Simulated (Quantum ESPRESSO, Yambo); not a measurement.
# Quasiparticle gap of GeSi at +1 % biaxial strain

```xyz
4
Lattice="3.9414 0.0000 0.0000 -1.9707 3.4134 0.0000 0.0000 0.0000 6.4158" Properties=species:S:1:pos:R:3 pbc="T T T"
Si     1.9707     1.1378     5.6174
Si     0.0000     2.2756     2.4095
Ge     1.9707     1.1378     3.2043
Ge     0.0000     2.2756     6.4122
```

The PBEsol cell relaxed from Materials Project entry mp-978534 was given a biaxial strain of +1 % along x and y, z relaxed, and the atoms were relaxed again.

Starting point: norm-conserving PBE (stringent potentials; Quantum ESPRESSO, 124 Ry, no spin-orbit coupling). G0W0 in Yambo: 3×3×2 Γ-centred k mesh, bands 9 to 379 and a 15 Ry block in the screening, 379 bands in G with the Bruneval-Gonze terminator, plasmon pole fitted at 27.2 eV.

```yaml
PBE gap along the band path: 0.28 eV
PBE gap between the mesh's edge points (Γ → Γ): 0.28 eV
G0W0 gap between the same points: 0.83 eV
```

| k point | band | E PBE (eV) | E QP (eV) | shift (eV) | Z |
|---|---|---|---|---|---|
| Γ | VB | 0.00 | -0.62 | -0.62 | 0.78 |
| Γ | CB | 0.28 | 0.21 | -0.07 | 0.79 |
| A | VB | -0.98 | -1.63 | -0.65 | 0.78 |
| A | CB | 1.10 | 1.06 | -0.05 | 0.78 |
| H | VB | -1.96 | -2.59 | -0.62 | 0.78 |
| H | CB | 1.50 | 1.39 | -0.11 | 0.79 |

Energies count from the PBE valence-band maximum.

Convergence of the G0W0 settings was not tested. The k mesh is coarse.

Spin-orbit splittings are left out.

The structure is a Materials Project entry; no match was found in the copy of COD used, and its stability was not checked.
